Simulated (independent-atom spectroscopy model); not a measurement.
Simulated ion backscattering from a thin film (Rutherford cross sections with L'Ecuyer screening, mean atomic weights, no energy loss or resonances); ideal resolution, and atoms about as light as the ion give no peak. Conditions: 0.2 MeV ¹H ions, scattering angle 165°.

Task: Which composition gives this spectrum?

| energy (keV) | relative intensity |
| --- | --- |
| 176.0 | 28.0 |
| 193.4 | 100.0 |

In this model the signal per atom, relative to the largest, is 0.0932 for the peak at 176.0, 1.00 for the peak at 193.4.

A. SnP
B. Sn₂P
C. SnP₃
D. Sn₄P₃

Result: C. Assignments: 176.0 P, 193.4 Sn. Intensity over signal per atom gives P 28.0/0.0932 ≈ 300, Sn 100.0/1.00 ≈ 100, in the ratio 3 : 1.
